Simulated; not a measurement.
AlP in space group P6_222 (No. 180; Al on 3d, P on 3c) at seven volumes, HSE06 (plane waves, PAW), shape and atoms relaxed at each. One row is withheld.

```csv
V (Å³/atom),P (GPa),gap on the k-mesh (eV)
16.620,11.46,1.40
17.168,7.05,1.49
17.716,3.26,1.54
18.264,0.00,1.57
18.812,?,?
19.360,-5.20,1.62
19.908,-7.25,1.64
```

**Question.** Fit the shown pressures and predict the withheld one.

**Answer.** P = (3/2)B₀(x^(7/2) − x^(5/2))[1 + (3/4)(B′ − 4)(x − 1)] with x = (V₀/V)^(2/3). Least squares on the six rows gives V₀ = 18.265 Å³/atom, B₀ = 100 GPa, B′ = 4.05. At V = 18.812, x = 0.9805 and P = -2.78 GPa. The run itself gave -2.80 GPa.

**Question.** Do the same for the gap.

**Answer.** A parabola in y = ln(V/V₀) gives E_g = 1.58 + (1.2)y + (-6)y² eV; at y = 0.0295 that is 1.61 eV. The run gave 1.60 eV.

A made-up cell: these elements were put on the sites of a structure type; neither database checked (COD, Materials Project) lists it. It is not the phase usual at ambient conditions (space group No. 216). The cell was relaxed with HSE06 under the symmetry of its start; whether a distortion lowers the energy is not shown.

Potentials: the later of the program's two PAW sets.
